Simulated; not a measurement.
Ta3AsAu2O13: a bulk modulus from differences

The structure comes from a generated guess, relaxed at this level; another structure or a mixture of phases may lie lower.

These are results of DFT PBE, scalar-relativistic, plane waves, PAW, not measurements. The final run on the 19-atom cell used 420 eV, a Γ-centred 6×6×4 mesh, 0.02 eV smearing and no spin polarisation.

```
Ta As Au O
1.0
     5.72386    0.00000    0.00000
     1.29465    6.25668    0.00000
     0.26816    1.30982    8.36637
Ta As Au O
3 1 2 13
Direct
  0.21713 0.30521 0.58431
  0.03325 0.11123 0.99855
  0.58248 0.62145 0.50482
  0.58707 0.89691 0.83049
  0.58005 0.09228 0.18613
  0.04485 0.82077 0.44682
  0.66201 0.69726 0.71088
  0.51632 0.13418 0.69625
  0.85098 0.88773 0.91932
  0.34466 0.87003 0.94651
  0.73015 0.29240 0.03095
  0.24622 0.21809 0.11075
  0.12901 0.09398 0.49104
  0.48031 0.38887 0.43499
  0.05966 0.26685 0.78595
  0.93330 0.53240 0.45645
  0.49975 0.85161 0.34971
  0.25256 0.62988 0.62473
  0.91878 0.95175 0.22637
```

The cell was set to several volumes, with shape and atoms relaxed at each where symmetry leaves them free. Pressure is positive in compression, and energies count from the lowest row.

```
row  V (Å³/atom)  P (GPa)  ΔE (meV/atom)  gap on mesh (eV)
  1       13.877     7.80           42.2              1.59
  2       14.350        ?              ?                 ?
  3       14.823     3.46            9.6              1.46
  4       15.296     1.62            2.3              1.37
  5       15.769     0.00            0.0              1.28
  6       16.243    -1.34            1.9              1.18
  7       16.716    -2.41            7.3              1.07
  8       17.346    -3.33           18.7              0.87
```

**Question.** Find B = −V·ΔP/ΔV from rows 4 and 6 and from rows 1 and 3, and from the two its slope B′ and its value B0 at zero pressure.

**Answer.** Rows 4 and 6 give −(15.296 + 16.243)/2 × (-1.34 − (1.62))/(16.243 − 15.296) = 49.3 GPa at a mean pressure of 0.14 GPa. Rows 1 and 3 give −(13.877 + 14.823)/2 × (3.46 − (7.80))/(14.823 − 13.877) = 65.8 GPa at a mean pressure of 5.63 GPa. So B′ = (65.8 − 49.3)/(5.63 − (0.14)) = 3.01 and B0 = 49.3 − 3.01 × (0.14) = 48.9 GPa. A third-order Birch–Murnaghan fit to all the energies gives B0 = 46.2 GPa and B′ = 4.5.

**Question.** Estimate the pressure and energy of row 2.

**Answer.** From row 5, V0 = 15.769 × (1 + (0.00)/48.9) = 15.769 Å³/atom. Murnaghan's form P = (B0/B′)·[(V0/V)^B′ − 1] gives (48.9/3.01) × [(15.769/14.350)^3.01 − 1] = 5.33 GPa; the computed pressure is 5.52 GPa, so the estimate is off by -0.19 GPa. The work of compression from row 3, with the mean of the two pressures, gives ΔE = 9.6 + (5.33 + 3.46)/2 × (14.823 − 14.350)/160.2 × 1000 = 22.6 meV/atom (1 eV/Å³ = 160.2 GPa); the computed value is 22.6 meV/atom.

**Question.** Fit the gap against pressure through the other rows and estimate it at the computed pressure of row 2.

**Answer.** Over the 7 rows the mean pressure is 0.8286 GPa and the mean gap is 1.260 eV. The sums of products of deviations are S_xx = 89.32 and S_xy = 5.308, so the slope is 5.308/89.32 = 0.05943 (r = 0.94, rms misfit 0.08 eV). At 5.52 GPa the line gives 1.260 + (0.05943) × (5.52 − 0.8286) = 1.54 eV. The computed value is 1.53 eV, so the line is off by +0.01 eV, no more than the largest miss among the fitted rows (0.14 eV). The rows follow a line poorly: the gap bends, or the lowest transition changes along the series.

Spin–orbit coupling, which can matter for Au and Ta, is left out. Kohn–Sham gaps at this level usually fall short of measured ones. All volumes keep the k mesh of the relaxed cell. A later test with randomly moved atoms came back to the same energy, though modes that don't fit the test's cell weren't probed.

Wall-clock times with 19 atoms in the input, where recorded: PBE single point, 8.3 s; PBE cell relaxation, 73 s; PBE fixed-volume relaxation (7 runs), 5.4 to 11 min each. They ran on 5 threads of Intel Xeon 6975P-C (Granite Rapids). Launch command: `dft run input.yaml --threads 5 --pin off --max-ram 17920MiB --backend cpu --events-out ev --progress --plain --runs-dir out`. The times give a sense of scale, and aren't a controlled comparison. The hosts were shared with other jobs. The program was a development build.
